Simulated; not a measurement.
Method: r²SCAN, scalar-relativistic; no spin polarisation; PAW, 600 eV, Γ-centred 8×8×8 mesh, 0.05 eV Gaussian smearing; PAW files: the program's generated set soft_2.

The calculation on XSb, where X is one element, gave:

```yaml
Space_group: P-6m2 (No. 187)
Conventional_cell: a = 4.643 Å, b = 4.643 Å, c = 4.265 Å, α = 90.00°, β = 90.00°, γ = 120.00°
Volume: 39.81 Å³/atom
Band_gap: 0.02 eV (close to the smearing width) (band path included; the mesh alone gives 0.11 eV)
Smallest_direct_gap: 0.02 eV
Bader_charges: X 1.73; Sb -1.73 e
f_electrons_orthogonalised_atomic_orbitals: X 0.40
Formation_energy_from_the_elements_0_K_uncorrected: -1.28 eV/atom
Bulk_modulus_Birch–Murnaghan: 47 GPa
```

Sites: X on 1a, Sb on 1f.

Which element is X?
A. Ra
B. Th
C. Ac
D. Pa

C. X is Ac, so the compound is AcSb.

The start was a prototype's sites filled with these elements, not a measured cell.

These numbers lack spin–orbit coupling. Spin–orbit coupling shifts the heavy anion's p levels by more than this gap and may close it.

Wall time of the runs with 2 atoms in the input, where recorded: r2SCAN fixed-volume relaxation (5 runs), 74 s to 2.2 min each; r2SCAN single point, 2.4 min. They ran on 2 threads (processor not recorded). The times give a sense of scale, and aren't a controlled comparison. The program was a development build.
